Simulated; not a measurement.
MgTiNO:
```
CELL_PARAMETERS angstrom
      2.95139     0.00000     0.00000
      0.00000     2.95139     0.00000
      0.00000     0.00000     8.61527
ATOMIC_POSITIONS crystal
  Ti 0.50000 0.00000 0.88460
  N  0.00000 0.50000 0.87374
  Ti 0.00000 0.50000 0.11540
  N  0.50000 0.00000 0.12626
  Mg 0.50000 0.00000 0.37635
  O  0.00000 0.50000 0.37717
  Mg 0.00000 0.50000 0.62365
  O  0.50000 0.00000 0.62283
```

Relaxed with PBEsol. Special points in fractions of this cell's reciprocal vectors: Γ (0.000, 0.000, 0.000); X (0.000, 0.500, 0.000); M (0.500, 0.500, 0.000); Z (0.000, 0.000, 0.500); R (0.000, 0.500, 0.500); A (0.500, 0.500, 0.500).

Problem. List the band energies nearest the Fermi level at these points for the unnamed program at the PBEsol level (PAW).

Solution. In eV from the Fermi level; about four levels below and three above (degenerate sets whole), none deeper than 8.9 eV; points with the same levels are listed once.

| k | below | above |
|---|---|---|
| Γ | -2.70 -2.26 -2.26 -1.18 | 0.43 0.43 0.98 |
| X | -4.68 -4.68 -4.09 -4.09 | 1.55 1.55 1.89 1.89 |
| M | -3.80 -3.80 -1.75 -1.75 | 2.04 2.04 2.57 2.57 |
| Z | -2.70 -2.70 -2.70 -2.32 -2.32 -1.18 | 0.48 0.48 0.98 |
| R | -4.32 -4.32 -4.09 -4.09 | 1.55 1.55 1.75 1.75 |
| A | -4.02 -4.02 -1.50 -1.50 | 1.91 1.91 2.66 2.66 |

Space group P4/nmm. The start of the workflow was typed in or built on a structure type; neither database checked (COD, Materials Project) lists it. Its standing as an ambient phase is unchecked. The cell was relaxed with PBEsol under the symmetry of its start; whether a distortion lowers the energy is not shown. The workflow began spin-polarised and lost its moments. The compound may be a true metal, but semilocal functionals without U, or a wrong spin order, can also close a gap.

Potentials: the earlier of the program's two PAW sets. The files were generated under PBE; for other functionals the program regenerates the frozen cores, and for LDA and PBEsol the local potential too.
